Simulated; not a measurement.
Input:

YSi$_{2}$:
Space group P6/mmm (No. 191); a = 4.1016 Å, b = 4.1016 Å, c = 3.9590 Å, α = 90.00°, β = 90.00°, γ = 120.00°

```csv
atom,site,symmetry,x,y,z
Y,1a,6/mmm,0.0000,0.0000,0.0000
Si,2d,-6m2,0.3333,0.6667,0.5000
```

This is the PBE-relaxed structure.

**Question.** All from the unnamed program at the PBE level (PAW), unless another level is named. Give the electronic character.

**Answer.** metallic (no gap).

**Question.** And the density of states at the Fermi level?

**Answer.** 0.74 states/eV per atom (mean over ±0.08 eV).

**Question.** Predict the formation energy from the elements (no fitted shifts).

**Answer.** -52 kJ/mol of atoms.

Its axis ratio c/a = 0.97 departs by over 6 % from that of the usual cell of this phase: another minimum, or an error of the functional. Symmetry was held in the PBE relaxation; whether a distortion lowers the energy is not shown. The run is not spin-polarised. The references are the lowest solids computed at this level, not always the standard phases. Scalar-relativistic: spin–orbit coupling is off unless named, which matters more the heavier the elements.

Potentials: the later of the program's two PAW sets.
